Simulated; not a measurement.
InGaP₂ in space group R3m (No. 160; In on 3a, Ga on 3a, P on 3a, P on 3a) at seven volumes, PBE in a plane-wave PAW code, shape and atoms relaxed at each. One row is withheld.

```json
[
 {"V (Å³/atom)": "21.510", "P (GPa)": "7.68", "gap on the k-mesh (eV)": "0.98"},
 {"V (Å³/atom)": "22.220", "P (GPa)": "4.68", "gap on the k-mesh (eV)": "0.83"},
 {"V (Å³/atom)": "22.929", "P (GPa)": "?", "gap on the k-mesh (eV)": "?"},
 {"V (Å³/atom)": "23.638", "P (GPa)": "0.00", "gap on the k-mesh (eV)": "0.53"},
 {"V (Å³/atom)": "24.347", "P (GPa)": "-1.81", "gap on the k-mesh (eV)": "0.39"},
 {"V (Å³/atom)": "25.056", "P (GPa)": "-3.34", "gap on the k-mesh (eV)": "0.25"},
 {"V (Å³/atom)": "25.765", "P (GPa)": "-4.63", "gap on the k-mesh (eV)": "0.12"}
]
```

Question: Fit the shown pressures and predict the withheld one.

Answer: P = (3/2)B₀(x^(7/2) − x^(5/2))[1 + (3/4)(B′ − 4)(x − 1)] with x = (V₀/V)^(2/3). Least squares on the six rows gives V₀ = 23.638 Å³/atom, B₀ = 65.5 GPa, B′ = 4.60. At V = 22.929, x = 1.0205 and P = 2.14 GPa. The run itself gave 2.15 GPa.

Question: Do the same for the gap.

Answer: A parabola in y = ln(V/V₀) gives E_g = 0.53 + (-4.8)y + (0)y² eV; at y = -0.0305 that is 0.68 eV. The run gave 0.68 eV.

The first step of the workflow began from a Materials Project structure, measured or hypothetical; the Crystallography Open Database copy checked does not list it. With In and Ga taken as one species the cell has the higher symmetry F-43m, so it may be an ordered model of a mixed-site phase. Whether it is the stable phase at ambient conditions was not checked. The PBE relaxation kept the symmetry of its start; of distortions, only those at the zone centre were tested. Scalar-relativistic: spin–orbit coupling is off unless named, which matters more the heavier the elements.

Potentials: the later of the program's two PAW sets.
